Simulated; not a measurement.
An input:

Input:
```yaml
crystal:
  lattice:
    - [4.6432416128, 0.0, 0.0]
    - [0.0, 4.6432416128, 0.0]
    - [0.0, 0.0, 2.9639195536]
  atoms:
    - { symbol: Ti, position: [0.0, 0.0, 0.0] }
    - { symbol: Ti, position: [0.5, 0.5, 0.5] }
    - { symbol: O, position: [0.3051300487, 0.3051300487, 0.0] }
    - { symbol: O, position: [0.8051300487, 0.1948699513, 0.5] }
    - { symbol: O, position: [0.1948699513, 0.8051300487, 0.5] }
    - { symbol: O, position: [0.6948699513, 0.6948699513, 0.0] }
kpoints:
  mp_grid: { grid: [6, 6, 9] }
  band_path:
    path:
      - [[0.0, 0.0, 0.0], [0.0, 0.5, 0.0], [0.5, 0.5, 0.0], [0.0, 0.0, 0.0], [0.0, 0.0, 0.5], [0.0, 0.5, 0.5], [0.5, 0.5, 0.5], [0.0, 0.0, 0.5]]  # Γ-X-M-Γ-Z-R-A-Z
      - [[0.0, 0.5, 0.0], [0.0, 0.5, 0.5]]  # X-R
      - [[0.5, 0.5, 0.0], [0.5, 0.5, 0.5]]  # M-A
      - [VBM, CBM]
    npoints: 12
basis: { xc_grid: 2 }
hamiltonian:
  xc: pbe
  pseudopotentials: { kind: paw }
scf:
  n_extra_bands: 12
  convergence: { dr2_threshold: 0.0000000001 }
  occupations: { method: fixed }
checkpoint: { write: static.run }
output:
  forces: true
  stress: true
  eigenvalues: true
  cutoff_correction: 700 eV
  dos:
    e_range: [-15.0, 12.0]
    de: 0.05
    nscf_kmesh: { grid: [9, 9, 14] }
    projected: { site_lists: { cell: [O, Ti] } }
```

How many symmetry operations and irreducible k-points will the run report?

16 operations, 50 of 324 k-points.

With a cutoff of 420 eV, how many plane waves at Γ?

1241.

It took very roughly 50 core-seconds on shared server cores.

Space group P4_2/mnm (rutile). The PBE relaxation kept the symmetry of its start. The run is not spin-polarised.

Potentials: the later of the program's two PAW sets.

The program is a plane-wave DFT code.
